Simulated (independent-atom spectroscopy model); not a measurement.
Calculated for a thin film: kinematic factor at the mean atomic weight, Rutherford cross section in the laboratory frame with L'Ecuyer screening, area = atoms × cross section. Energy loss, isotope splitting and nuclear resonances are left out, resolution is ideal, and atoms about as light as the ion give no peak. Conditions: 0.2 MeV ¹H ions, scattering angle 170°.

**Question.** Which composition gives this spectrum?

| energy (keV) | relative intensity |
| --- | --- |
| 193.2 | 10.3 |
| 194.4 | 14.7 |
| 195.9 | 100.0 |

In this model the signal per atom, relative to the largest, is 0.411 for the peak at 193.2, 0.588 for the peak at 194.4, 1.00 for the peak at 195.9.

A. Pr₅In₄Pt₂
B. PrInPt
C. PrInPt₄
D. PrIn₂Pt₂

**Answer.** C. Assignments: 193.2 In, 194.4 Pr, 195.9 Pt. Intensity over signal per atom gives In 10.3/0.411 ≈ 25, Pr 14.7/0.588 ≈ 25, Pt 100.0/1.00 ≈ 100, in the ratio 1 : 1 : 4.
